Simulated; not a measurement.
MnAu₂ (I4/mmm), DFT, PBE, PAW with the program's default frozen-core files, scalar-relativistic.

Command: `dft run input.yaml --threads 2 --pin off --max-ram 6144MiB --backend cpu --events-out ev --progress --plain --runs-dir out`

```yaml
crystal:
  lattice:
    - [-1.6815, 1.6815, 4.296]
    - [1.6815, -1.6815, 4.296]
    - [1.6815, 1.6815, -4.296]
  atoms:
    - { symbol: Mn, position: [0.0, 0.0, 0.0], spin: 3.8, spin_axis: [0.0, 0.0, 1.0] }
    - { symbol: Au, position: [0.35, 0.35, 0.0] }
    - { symbol: Au, position: [0.65, 0.65, 0.0] }
magnetization:
  noncollinear: true
  spin_spiral: { q: [0.4166666667, 0.4166666667, -0.4166666667] }
kpoints:
  mp_grid: { grid: [12, 12, 12], shift: [0.5, 0.5, 0.5] }
scf:
  occupations: { method: fermi_dirac, width: 0.05 }
  max_iter: 60
  lower_state_search: "off"
hamiltonian:
  xc: pbe
  pseudopotentials: { kind: paw }
output:
  eigenvalues: false
```

Output:

```
Error: inconsistent input (magnetization.spin_spiral, crystal.atoms[].spin_axis): no atom starts with a moment across z, which is what a spiral turns (a moment without a spin_axis starts along z); type a spin_axis across z, or at a slant to it for a cone
```

What is wrong with this input?

Moments along the rotation axis don't turn, so there is no spiral.

Time and hardware: the run behind this (3 atoms in its input) lasted 0.03 s of wall time on 2 threads of Arm Neoverse V2, with a peak memory of 0.052 GiB. The host was shared, and the program was a development build.
